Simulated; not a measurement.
ScCuS₂ in space group P3m1 (No. 156; S on 1b, S on 1c, Cu on 1b, Sc on 1a), plane-wave PAW PBE. The conduction-band minimum lies at L, with 3 equivalent valleys. Second derivatives d²E/dk² of the lowest band at one valley (eV·Å²), along Cartesian directions:

| direction | d²E/dk² |
|---|---|
| [100] | 14.97 |
| [010] | 4.994 |
| [001] | 9.713 |
| [110] | 9.989 |
| [101] | 12.35 |
| [011] | 12.10 |

### Question
Find the principal effective masses, the density-of-states mass and the conductivity mass.

### Answer
Off-diagonal terms follow from H_xy = H[110] − (H_xx + H_yy)/2, and m*/mₑ = 7.620 eV·Å² over each eigenvalue: 0.51, 0.60, 3.7. One valley's DOS mass (m₁m₂m₃)^(1/3) = 1.0, conductivity mass 3/(Σ 1/mᵢ) = 0.77 mₑ.

### Question
What effective density of states Nc follows at 300 K for parabolic valleys?

### Answer
Nc = 2.509e19 × 3 × (1.0)^(3/2) ≈ 7.5e19 cm⁻³.

The workflow started from an entry of the Crystallography Open Database (COD). Its standing as an ambient phase is unchecked. The PBE relaxation kept the symmetry of its start; its stability against distortions is not shown here. The run is not spin-polarised.

Potentials: the later of the program's two PAW sets.

Edges and masses are those of Kohn–Sham bands, whose gap is no quasiparticle gap.
